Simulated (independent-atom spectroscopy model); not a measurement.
**X-ray fluorescence of KSrCeNbO₆**

Material: KSrCeNbO₆, density 4.918 g/cm³ (from a DFT-relaxed cell). Simulated primary fluorescence of a thick homogeneous sample (Sherman equation, xraylib cascade cross sections); no secondary enhancement or detector response. Only a fixed set of main lines is modelled (Kα, Kβ; from Sc Lℓ, Lη, Lα, Lβ1-4,6,15, Lγ1-3; from Gd Mα and Mβ, which are rough), and Siegbahn partners within 80 eV are merged at their weighted mean. Lines under 1 keV or 0.3 % are left out.

Conditions: 15 keV photons, incidence 30°, take-off 60° from the surface.

| energy (keV) | assignment | relative intensity | depth (μm) |
| --- | --- | --- | --- |
| 1.806 | Sr Lα1,2 | 1.3 | 1.0 |
| 1.872 | Sr Lβ1 | 0.68 | 1.1 |
| 2.166 | Nb Lα1,2 | 2.6 | 1.1 |
| 2.257 | Nb Lβ1 | 0.91 | 1.1 |
| 2.329 | Nb Lβ3,4 | 0.57 | 1.2 |
| 3.313 | K Kα1,2 | 13.3 | 2.0 |
| 3.590 | K Kβ1,3 | 1.9 | 2.4 |
| 4.289 | Ce Lℓ | 3.0 | 3.3 |
| 4.730 | Ce Lη | 1.5 | 4.1 |
| 4.838 | Ce Lα1,2 | 100.0 | 4.3 |
| 5.263 | Ce Lβ1 | 69.8 | 5.2 |
| 5.276 | Ce Lβ4 | 13.3 | 5.2 |
| 5.363 | Ce Lβ3 | 21.0 | 5.4 |
| 5.434 | Ce Lβ6 | 1.1 | 5.6 |
| 5.613 | Ce Lβ2,15 | 22.4 | 6.0 |
| 6.054 | Ce Lγ1 | 11.3 | 5.1 |
| 6.335 | Ce Lγ2,3 | 7.3 | 4.9 |

The depth is the 1/e sampling depth of each line in this geometry.

**Question.** How do the shares of the listed intensity compare with the atomic fractions?

**Answer.** Ce: 92.2 % of the intensity, 10.0 % of the atoms; K: 5.6 % of the intensity, 10.0 % of the atoms; Nb: 1.5 % of the intensity, 10.0 % of the atoms; Sr: 0.7 % of the intensity, 10.0 % of the atoms. Excitation, fluorescence yield and absorption in the matrix differ from line to line. No peak is listed for O (not excited, outside the range or under the cut).
